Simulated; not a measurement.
SiCO₄ (I-4) was relaxed and computed twice (plane waves, PAW), once with PBE and once with r²SCAN.

```json
[
 {"": "cell", "run 1": "a = b = 4.3565 Å, c = 6.5516 Å, α = β = γ = 90.00°", "run 2": "a = b = 4.4287 Å, c = 6.5991 Å, α = β = γ = 90.00°"},
 {"": "gap (eV)", "run 1": "7.90", "run 2": "6.89"},
 {"": "ΔH_f (eV/atom)", "run 1": "-1.93", "run 2": "-1.78"},
 {"": "B₀ by P(V) fit (GPa)", "run 1": "70.4", "run 2": "65.2"},
 {"": "electron conductivity mass (mₑ)", "run 1": "0.54", "run 2": "0.56"}
]
```

Q: Which run used which functional?

A: Run 1 is r²SCAN, run 2 is PBE.

Typed or built starts, not in the databases checked: SiCO4, I-4 (Si on 2a, C on 2c, O on 8g). All cells were relaxed under the symmetry of their starts (and spin orders); stability against distortions was not tested throughout.

Potentials: the later of the program's two PAW sets.

The program is a plane-wave DFT code.

Formation energies count from the lowest solids of the elements computed at the same level, not from gases.
